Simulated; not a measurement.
Input and command of a plane-wave DFT calculation:

```yaml
crystal:
  lattice:
    - [6.1938710408, 0.0, 0.0]
    - [0.0, 8.7594564295, 0.0]
    - [0.0, 0.0, 26.2994710408]
  atoms:
    - { symbol: Si, position: [0.25, 0.75, 0.3041886275] }
    - { symbol: Si, position: [0.25, 0.25, 0.3041886275] }
    - { symbol: Si, position: [0.75, 0.75, 0.3041886275] }
    - { symbol: Si, position: [0.75, 0.25, 0.3041886275] }
    - { symbol: C, position: [0.5, 0.125, 0.3041886275] }
    - { symbol: C, position: [0.5, 0.625, 0.3041886275] }
    - { symbol: C, position: [0.0, 0.125, 0.3041886275] }
    - { symbol: C, position: [0.0, 0.625, 0.3041886275] }
    - { symbol: Si, position: [0.5, 0.5, 0.3630669128] }
    - { symbol: Si, position: [0.5, 0.0, 0.3630669128] }
    - { symbol: Si, position: [0.0, 0.5, 0.3630669128] }
    - { symbol: Si, position: [0.0, 0.0, 0.3630669128] }
    - { symbol: C, position: [0.75, 0.875, 0.3630669128] }
    - { symbol: C, position: [0.75, 0.375, 0.3630669128] }
    - { symbol: C, position: [0.25, 0.875, 0.3630669128] }
    - { symbol: C, position: [0.25, 0.375, 0.3630669128] }
    - { symbol: Si, position: [0.7493040448, 0.2465164053, 0.4218247017] }
    - { symbol: Si, position: [0.7488929764, 0.7457213506, 0.4207504033] }
    - { symbol: Si, position: [0.2492783102, 0.2461797192, 0.4216527648] }
    - { symbol: Si, position: [0.2524221408, 0.7460545944, 0.4209942587] }
    - { symbol: C, position: [0.0010082992, 0.6237021527, 0.4224294429] }
    - { symbol: C, position: [-0.0008307389, 0.1224232591, 0.4220644899] }
    - { symbol: C, position: [0.5005984096, 0.6209925568, 0.422597794] }
    - { symbol: C, position: [0.4991346989, 0.1223983854, 0.4226732565] }
    - { symbol: Si, position: [0.0005687088, -0.0023013887, 0.4819821595] }
    - { symbol: Si, position: [-0.0011673094, 0.4973262292, 0.4808642071] }
    - { symbol: Si, position: [0.5012680139, 0.0015909527, 0.4836958586] }
    - { symbol: Si, position: [0.5000419724, 0.4973109306, 0.4830639] }
    - { symbol: C, position: [0.2489048052, 0.3760951823, 0.4822383832] }
    - { symbol: C, position: [0.2503141776, 0.8751892992, 0.4808775118] }
    - { symbol: C, position: [0.7508144816, 0.3755648008, 0.4813814323] }
    - { symbol: C, position: [0.7495551061, 0.8759460165, 0.4802030688] }
    - { symbol: Si, position: [0.2498483042, 0.7255795486, 0.5303351309] }
    - { symbol: Si, position: [0.250950604, 0.2222488062, 0.5324541316] }
    - { symbol: Si, position: [0.7407479408, 0.7283200363, 0.5295828472] }
    - { symbol: Si, position: [0.76032881, 0.2327472557, 0.5356800075] }
    - { symbol: C, position: [0.5066983096, 0.1302446674, 0.5399491816] }
    - { symbol: C, position: [0.496272206, 0.6267514327, 0.5403997712] }
    - { symbol: C, position: [0.0036272902, 0.1196096732, 0.5378592939] }
    - { symbol: C, position: [-0.007151449, 0.6273467519, 0.5402004442] }
    - { symbol: I, position: [-0.0786562481, 0.4351558368, 0.6102277199] }
    - { symbol: I, position: [-0.1728750397, 0.2088428396, 0.686231753] }
basis:
  ecutwfc: 420
kpoints:
  mp_grid: { grid: [3, 2, 1] }
hamiltonian:
  xc: pbe
scf:
  occupations: { method: gaussian, width: 0.05 }
output:
  forces: true
  eigenvalues: true
  write_density: true
  volumetric_format: npy
efield:
  axis: 3
  dipole_correction: true
  ramp_width: 0.04
```

```bash
dft run input.yaml --threads 4 --pin off --max-ram 10240MiB --backend cpu --events-out ev --progress --plain --runs-dir out
```

Processor: Arm Neoverse V1, 4 threads, on a host shared with other jobs.

Question: How long does it run, and how much memory does it take?

Answer: About 40 s on 4 threads of Arm Neoverse V1 (shared host), peak memory 3 GiB. It solves 139 bands at 4 k points (the mesh reduced by the symmetry that the task leaves, which can be less than the crystal's) with about 27911 plane waves, in 13 SCF iterations.
